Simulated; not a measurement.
Hf₂F₂N:
```
CELL_PARAMETERS angstrom
      3.23950     0.00000     0.00000
     -1.61975     2.80549     0.00000
      0.00000     0.00000    36.00000
ATOMIC_POSITIONS crystal
  F  0.33333 0.66667 0.43171
  Hf 0.66667 0.33333 0.46846
  N  0.00000 0.00000 0.50000
  Hf 0.33333 0.66667 0.53154
  F  0.66667 0.33333 0.56829
```
The layer is periodic in x and y and isolated along z.

Relaxed with r²SCAN+D4.

All from DFT-r²SCAN+D4 with PAW potentials, unless another level is named. Give the electronic character.

metallic.

Predict the work function.

2.99 eV.

Give the gap with spin–orbit coupling.

none.

Space group P-3m1 (M2XT2 MXene (fcc sites)-type). The layer was typed in or built on a layer type; whether it exists free-standing was not checked. The r²SCAN+D4 relaxation kept the symmetry of its start; its stability against distortions is not shown here. The workflow began spin-polarised and lost its moments. Scalar-relativistic: spin–orbit coupling is off unless named, which matters more the heavier the elements.

Potentials: the later of the program's two PAW sets.
